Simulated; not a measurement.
MgSe:
```
CELL_PARAMETERS angstrom
      0.00000     2.99755     2.99755
      2.99755     0.00000     2.99755
      2.99755     2.99755     0.00000
ATOMIC_POSITIONS crystal
  Se 0.75000 0.75000 0.75000
  Mg 0.00000 0.00000 0.00000
```

Relaxed with PBE.

**Question.** Give the Bader charges and basin volumes of the independent atoms, PBE (plane waves, PAW).

**Answer.** 

```
atom  Bader charge (e)  Bader volume (Å³)
----  ----------------  -----------------
Se1              -1.60               46.4
Mg2              +1.60                7.5
```

Space group F-43m (zinc blende). A made-up cell: these elements were put on the sites of a structure type; the Crystallography Open Database copy checked does not list it. COD files the formula under space group No. 225. Its standing as an ambient phase is unchecked. The cell was relaxed with PBE under the symmetry of its start; whether a distortion lowers the energy is not shown.

Potentials: the later of the program's two PAW sets.
